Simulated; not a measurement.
Data sheet: B$_{6}$P (DFT)

B6P:
```cif
data_B12P2
_chemical_formula_sum 'B12 P2'
_space_group_name_H-M_alt 'P 1'
_space_group_IT_number 1
_cell_length_a 5.24055
_cell_length_b 5.24055
_cell_length_c 5.24055
_cell_angle_alpha 69.567
_cell_angle_beta 69.567
_cell_angle_gamma 69.567
loop_
_space_group_symop_operation_xyz
  'x, y, z'
loop_
_atom_site_label
_atom_site_type_symbol
_atom_site_fract_x
_atom_site_fract_y
_atom_site_fract_z
_atom_site_occupancy
B1 B 0.18389 0.71752 0.18389 1
B2 B 0.81611 0.28248 0.81611 1
B3 B 0.18389 0.18389 0.71752 1
B4 B 0.81611 0.81611 0.28248 1
B5 B 0.71752 0.18389 0.18389 1
B6 B 0.28248 0.81611 0.81611 1
B7 B 0.01277 0.32657 0.01277 1
B8 B 0.98723 0.67343 0.98723 1
B9 B 0.01277 0.01277 0.32657 1
B10 B 0.98723 0.98723 0.67343 1
B11 B 0.32657 0.01277 0.01277 1
B12 B 0.67343 0.98723 0.98723 1
P1 P 0.40514 0.40514 0.40514 1
P2 P 0.59486 0.59486 0.59486 1
```

Space group R-3m (No. 166); conventional cell a = 5.979 Å, b = 5.979 Å, c = 11.829 Å, α = 90.00°, β = 90.00°, γ = 120.00°.

Method: r²SCAN (plane waves, PAW). The cell and atoms are relaxed at this level. Other levels are named where they apply.

Cell and energy:

```
Quantity                                                      Result
-----------------------------------------------------  -------------
Volume per atom                                              8.72 Å³
Density                                                   2.61 g/cm³
Formation energy from the elements (no fitted shifts)  -0.33 eV/atom
```

Electronic structure:

```
Quantity                                                                  Value
----------------------------------------  -------------------------------------
Band gap                                                     2.67 eV (indirect)
Valence-band maximum                                                       at T
Conduction-band minimum                             at L (3 equivalent valleys)
Smallest direct gap on the standard path                                2.74 eV
Electron effective mass                   0.19, 0.52, 1.0 mₑ (principal values)
Hole effective mass                        0.32, 1.0, 1.0 mₑ (principal values)
HSE06 gap on the r²SCAN cell                                            3.22 eV
```

Mechanics:

```
Property                              Value
----------------------------------  -------
Bulk modulus (Birch–Murnaghan fit)  206 GPa
Pressure derivative B′                  3.7
```

Charges:

```
Property                             Value
-------------  ---------------------------
Bader charges  B +0.12 to +0.14, P -0.81 e
```

The workflow started from a Materials Project entry (that database holds measured and hypothetical structures alike); the Crystallography Open Database copy checked does not list it. Whether it is the stable phase at ambient conditions was not checked. Symmetry was held in the r²SCAN relaxation; whether a distortion lowers the energy is not shown. The references are the lowest solids computed at this level, not always the standard phases.

Potentials: the earlier of the program's two PAW sets.
